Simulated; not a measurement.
**Relaxing a structure of NiCl₂**

The start is a relaxed NiCl2 cell, doubled along one cell vector, shaken by Gaussian noise of σ = 0.08 Å a coordinate. Cell shape, volume and atoms are optimised at zero target pressure with PBEsol (plane waves to 420 eV, PAW, scalar-relativistic). The first steps use a coarse 3×5×5 k-mesh.

Starting cell:
```
NiCl2
1.0
    9.94205     0.00000     0.00000
    0.00000     4.97103     0.00000
    0.00000     0.00000     4.97103
Cl Ni
8 4
Direct
  0.37846   0.74313   0.76850
  0.88002   0.74514   0.76756
  0.38633   0.25237   0.25149
  0.89096   0.26432   0.26172
  0.12984   0.73907   0.25095
  0.62111   0.75783   0.24545
  0.12671   0.25088   0.74804
  0.62272   0.25458   0.75420
  0.99891   0.99697   0.00380
  0.48051   0.01403   0.00299
  0.26082   0.48338   0.49512
  0.73631   0.46092   0.50431
```

Q: What is the largest force in the starting geometry, and on which atom (counted from 1)?

A: About 2.8 eV/Å, on Ni12 (atoms numbered as listed).

Q: How much energy is released per atom?

A: 0.06 eV/atom.

Q: Does it find its way back to the structure it was made from?

A: It relaxes back to the parent, Pn-3m (No. 224).

Q: How do the shortest distances between atoms change?

A: The closest pairs of elements (up to four, under 3.6 Å), start → end: Cl–Ni 1.95 → 2.15 Å; Cl–Cl 3.35 → 3.52 Å.

Q: What band gap does the relaxed structure have at this level?

A: Zero (metallic).

Relaxed structure:

```cif
data_Cl4Ni2
_chemical_formula_sum 'Cl4 Ni2'
_space_group_name_H-M_alt 'Pn-3m :1'
_space_group_IT_number 224
_space_group_name_Hall 'P 4n 2 3 -1n'
_cell_length_a 4.97145
_cell_length_b 4.97145
_cell_length_c 4.97145
_cell_angle_alpha 90.000
_cell_angle_beta 90.000
_cell_angle_gamma 90.000
loop_
_atom_site_label
_atom_site_type_symbol
_atom_site_symmetry_multiplicity
_atom_site_Wyckoff_symbol
_atom_site_fract_x
_atom_site_fract_y
_atom_site_fract_z
_atom_site_occupancy
Cl1 Cl 4 c 0.75000 0.75000 0.75000 1
Ni1 Ni 2 a 0.00000 0.00000 0.00000 1
```

Final values are on a 10×10×10 k-mesh of the relaxed cell. No spin polarisation in the result. A magnetic state may lie lower. No Hubbard U is applied. A magnetic insulating state can be missed without it.

The relaxed structure here is a generated cell of NiCl2: the first start was made by placing the elements on the sites of a structure type, and the end was not matched to a known phase here, so it may be hypothetical.
